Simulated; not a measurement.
An input:

Input:
```yaml
crystal:
  lattice:
    - [0.0, 2.8319853628, 2.8319853628]
    - [2.8319853628, 0.0, 2.8319853628]
    - [2.8319853628, 2.8319853628, 0.0]
  atoms:
    - { symbol: Be, position: [0.0, 0.0, 0.0] }
    - { symbol: Te, position: [0.25, 0.25, 0.25] }
kpoints:
  mp_grid: { grid: [9, 9, 9] }
  band_path:
    path:
      - [[0.0, 0.0, 0.0], [0.5, 0.0, 0.5], [0.625, 0.25, 0.625]]  # Γ-X-U
      - [[0.375, 0.375, 0.75], [0.0, 0.0, 0.0], [0.5, 0.5, 0.5], [0.5, 0.25, 0.75], [0.5, 0.0, 0.5]]  # K-Γ-L-W-X
      - [VBM, CBM]
    npoints: 18
basis: { xc_grid: 2 }
hamiltonian:
  xc: pbe
  pseudopotentials: { paw: { folder: ./paw }, kind: paw }
scf:
  n_extra_bands: 8
  convergence: { dr2_threshold: 0.0000000001 }
  occupations: { method: fixed }
checkpoint: { write: static.run }
output:
  forces: true
  stress: true
  eigenvalues: true
  cutoff_correction: 700 eV
  dos:
    e_range: [-15.0, 12.0]
    de: 0.05
    nscf_kmesh: { grid: [13, 13, 13] }
    projected: { site_lists: { cell: [Be, Te] } }
```

Question: How many symmetry operations and irreducible k-points will the run report?

Answer: 24 operations, 35 of 729 k-points.

Question: With a cutoff of 420 eV, how many plane waves at Γ?

Answer: 893.

It took roughly 9 core-seconds on shared server cores.

Space group F-43m (zinc blende). The cell was relaxed with PBE under the symmetry of its start. Spin–orbit coupling is left out wherever it is not named.

Potentials: the earlier of the program's two PAW sets.

The program is a plane-wave DFT code.
